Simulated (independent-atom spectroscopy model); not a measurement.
Simulated: angle-resolved photoelectron peak ratio of a uniform film on a substrate, with effective attenuation lengths from TPP-2M inelastic mean free paths (nominal band gaps) corrected for elastic scattering by the single-scattering albedo, Dirac-Hartree-Slater cross sections, magic-angle geometry in the dipole approximation. Angles are from the surface normal. Film VO₂ (4.02 g/cm³) on InP (4.81 g/cm³), photon energy 9251.7 eV, peaks V 1s (film) and In 2p3/2 (substrate).

Attenuation lengths: 5.77 nm for the film peak in the film, 8.02 nm for the substrate peak in the film and 8.48 nm in the substrate.

Question: The model is R = R∞·[1 − exp(−d/(L_f cos θ))]/exp(−d/(L_s cos θ)), with L_f and L_s the lengths of the film and substrate peaks in the film, and R∞ = 1.038 the ratio of the two bulk signals. How thick is the film?

```
emission angle (°)  film/substrate ratio
                 0                  13.9
                10                  14.4
                20                  16.5
                30                  21.0
                40                  31.4
                45                  41.8
                50                  60.7
                55                  99.5
```

Answer: d = 21 nm. At normal emission 1 − exp(−d/L_f) = 0.974 and exp(−d/L_s) = 0.0729, which gives R ≈ 13.9.
